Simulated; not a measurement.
**Si2Cl2O3 — O-17 NMR of the central transition**

Cell: a Materials Project structure (computed, not necessarily an observed phase), atoms as given.

Space group R-3:H (No. 148); a = 12.8659, c = 13.4201 Å, γ = 120.00°.

```csv
site,Wyckoff,site symmetry,x,y,z
Si1,18f,1,0.1426,0.4613,0.5994
Si3,6c,3.,0.0000,0.0000,0.2023
Cl9,18f,1,0.0007,0.3073,0.5498
Cl14,6c,3.,0.0000,0.0000,0.6474
O17,18f,1,0.2255,0.4277,0.6688
O18,18f,1,0.1136,0.1249,0.1622
```

One atom of each set is listed; the run and its k-mesh use a cell of 28 atoms with edges of 8.67, 8.67, 8.67 Å.

Level of theory: DFT, r2SCAN, plane waves and PAW, scalar-relativistic, 500 eV cutoff, Γ-centred 3×3×3 k-points, Fermi–Dirac smearing 0.02 eV.

O-17 has I = 5/2 and Q = -25.58 mb (Pyykkö 2018); at 18.8 T its Larmor frequency is ν₀ = 108.6 MHz. Only the quadrupole interaction is simulated: positions count from each site's isotropic chemical shift, and J coupling is left out, as are shift anisotropy and dipolar coupling, which fast spinning averages.

(1) Give C_Q, η, the quadrupolar product P_Q = |C_Q|(1 + η²/3)^½, the second-order isotropic shift and the breadth of the pattern (fast magic-angle spinning) for each O site.

Results:

(1) 

```json
{"site": "O17", "first shell": "2 Si at 1.63 Å, angle 147°", "C_Q (MHz)": "-6.20", "η": "0.23", "P_Q (MHz)": "6.25", "δ_QIS (ppm)": "-19.9", "breadth (kHz)": "4.91"}
{"site": "O18", "first shell": "2 Si at 1.63 Å, angle 148°", "C_Q (MHz)": "-6.23", "η": "0.23", "P_Q (MHz)": "6.28", "δ_QIS (ppm)": "-20.1", "breadth (kHz)": "4.95"}
```

δ_QIS = −(ν_Q²/30ν₀²)[I(I+1) − 3/4](1 + η²/3) × 10⁶ ppm with ν_Q = 3|C_Q|/[2I(2I−1)]; it falls as 1/B₀² in ppm, and the breadth as 1/B₀ in kHz.

At O17 and O18 V_zz runs parallel to the line that joins its two neighbours (within 1°) in each case.

The largest force is 0.4 eV/Å, so the atoms aren't at the calculated equilibrium and relaxing them would move these values.

Cost: the run behind this (28 atoms in its input) took 69 s of wall time on one thread of Intel Xeon 6975P-C (Granite Rapids). Launch command: `dft run input.yaml --threads 1 --pin off --max-ram 2560MiB --backend cpu --events-out ev --progress --plain --runs-dir out`. The host was shared with other jobs. The program was a development build.
